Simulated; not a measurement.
Relaxed IrO$_{2}$ (rutile):

```
IrO2
1.0
    4.52931     0.00000     0.00000
    0.00000     4.52931     0.00000
    0.00000     0.00000     3.17991
Ir O
2 4
Direct
  0.00000   0.00000   0.00000
  0.50000   0.50000   0.50000
  0.30844   0.30844   0.00000
  0.80844   0.19156   0.50000
  0.19156   0.80844   0.50000
  0.69156   0.69156   0.00000
```

Scan: atom 3 (O, nearest neighbour Ir at 1.976 Å; its periodic images, 3.2 Å or more away, move with it) is displaced along Cartesian z, direction (0.000, 0.000, 1.000) in Cartesian axes, by s. The other atoms stay.

The numbers are results of PBE (plane waves to 420 eV, PAW, scalar-relativistic), not measurements. k mesh 8×8×12 (Γ-centred), Fermi-Dirac smearing 0.05 eV. E stands for the smeared free energy. With partly filled bands, energies and forces of such displacements shift with the k mesh and the smearing. IrO2 is run without spin polarisation and with no Hubbard U. IrO2 was relaxed with its symmetry unable to fall. Spin-orbit coupling is left out, though Ir is heavy. The PAW data are the program's earlier set. The zero of ΔE is the undisplaced structure. The last digit holds for this mesh only.

| s (Å) | ΔE (meV/cell) |
|---|---|
| -0.400 | 1752.8 |
| -0.320 | 1105.9 |
| -0.240 | 614.2 |
| -0.160 | 270.5 |
| -0.080 | 67.3 |
| 0.000 | 0.0 |
| 0.080 | 67.3 |
| 0.160 | 270.5 |
| 0.240 | 614.2 |
| 0.320 | 1105.9 |
| 0.400 | 1752.8 |

### Question
What force constant k = d²E/ds² at s = 0 does the table give?

### Answer
21 eV/Å². It is the second difference of the nearest points, corrected with the next pair.

### Question
With k = 20.98 eV/Å² from the forces, is the well harmonic out to s = 0.400 Å?

### Answer
½ks² = 1678 meV/cell against the computed 1753 meV/cell, so the well is close to harmonic there.

(A displaced cell: forces are minus the slopes of the energy, force constants its curvatures, and phonons follow from these.)
